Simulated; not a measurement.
Data:

Cu$_{2}$P$_{2}$O$_{7}$:
```
CELL_PARAMETERS angstrom
      3.51772     4.05544     0.00000
     -3.51772     4.05544     0.00000
     -3.26782     0.00000     8.62787
ATOMIC_POSITIONS crystal
  Cu 0.28892 0.33762 0.50855
  Cu 0.71108 0.66238 0.49145
  Cu 0.33762 0.28892 0.99145
  Cu 0.66238 0.71108 0.00855
  P  0.20390 0.81887 0.20669
  P  0.79610 0.18113 0.79331
  P  0.81887 0.20390 0.29331
  P  0.18113 0.79610 0.70669
  O  0.01508 0.68686 0.12095
  O  0.98492 0.31314 0.87905
  O  0.68686 0.01508 0.37905
  O  0.31314 0.98492 0.62095
  O  0.37982 0.93414 0.11355
  O  0.62018 0.06586 0.88645
  O  0.93414 0.37982 0.38645
  O  0.06586 0.62018 0.61355
  O  0.94035 0.94035 0.75000
  O  0.05965 0.05965 0.25000
  O  0.37139 0.62672 0.86302
  O  0.62861 0.37328 0.13698
  O  0.62672 0.37139 0.63698
  O  0.37328 0.62861 0.36302
```
The run is spin-polarised; directions of the spins, atom by atom: ↓ ↑ ↑ ↓ 0 0 0 0 0 0 0 0 0 0 0 0 0 0 0 0 0 0.

This is the r²SCAN-relaxed structure. x, y and z are the axes in which the lattice vectors are written.

Question: All from plane-wave PAW r²SCAN, unless another level is named. Predict the smallest direct gap on the standard path.

Answer: 1.70 eV.

Question: What about the formation energy from the elements (no fitted shifts)?

Answer: -1.79 eV/atom.

Question: Predict the valence-band maximum.

Answer: off the standard path, at k = (0.396, -0.396, -0.490) in fractions of the reciprocal vectors.

Space group C2/c. The first step of the workflow began from a Materials Project structure, measured or hypothetical; the Crystallography Open Database files this formula in space group No. 15, but the cells were not matched. Its standing as an ambient phase is unchecked. Symmetry was held in the r²SCAN relaxation, as lowered by the spin order; whether a distortion lowers the energy is not shown. Magnetic state: antiferromagnetic, chosen from 2 collinear starts compared on coarse meshes (ties went to the first, and starts can fall back to one state), not a proven ground state. Other orbital occupations within this spin state were not tried. No Hubbard U is applied. The references are the lowest solids computed at this level, not always the standard phases (solids in place of the gases).

Potentials: the later of the program's two PAW sets.
